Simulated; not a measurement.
# Strain response of YRh5

Method: DFT r2SCAN, scalar-relativistic, plane waves, PAW. Settings: 500 eV cutoff, 12×12×8 k-mesh, Gaussian smearing of 0.10 eV, no spin polarisation.

Reference structure (relaxed):

```
CELL_PARAMETERS angstrom
5.18211 0.00000 0.00000
-2.59105 4.48784 0.00000
0.00000 0.00000 4.29105
ATOMIC_POSITIONS crystal
Y 0.00000 0.00000 0.00000
Rh 0.33333 0.66667 0.00000
Rh 0.66667 0.33333 0.00000
Rh 0.50000 0.00000 0.50000
Rh 0.50000 0.50000 0.50000
Rh 0.00000 0.50000 0.50000
```

Deformation: all cell vectors scaled alike, the atoms relaxed, all within the symmetry that the strain leaves. Energies are extrapolated to zero smearing.

```tsv
strain (%)	ΔE (meV/atom)	a (Å)	b (Å)	c (Å)
-3.0	93.3	5.027	5.027	4.162
-2.0	39.8	5.078	5.078	4.205
-1.0	9.5	5.130	5.130	4.248
+0.0	0.0	5.182	5.182	4.291
+1.0	9.0	5.234	5.234	4.334
+2.0	34.6	5.286	5.286	4.377
+3.0	74.8	5.338	5.338	4.420
```

(1) What stiffness (1/V) d²E/dε² at zero strain does a cubic fit over all points give?

## Answers

(1) A cubic fit gives (1/V) d²E/dε² = 1800 GPa at zero strain (nine times the bulk modulus at fixed shape).

Cost: 7 of the runs behind this (r2SCAN single point; inputs of 6 atoms) needed 59 s to 2.2 min of wall time each (median 1.9 min), on one thread of Arm Neoverse V2 or Intel Xeon at 2.5 GHz (Skylake/Cascade Lake). The hosts were shared with other jobs. The program was a development build.
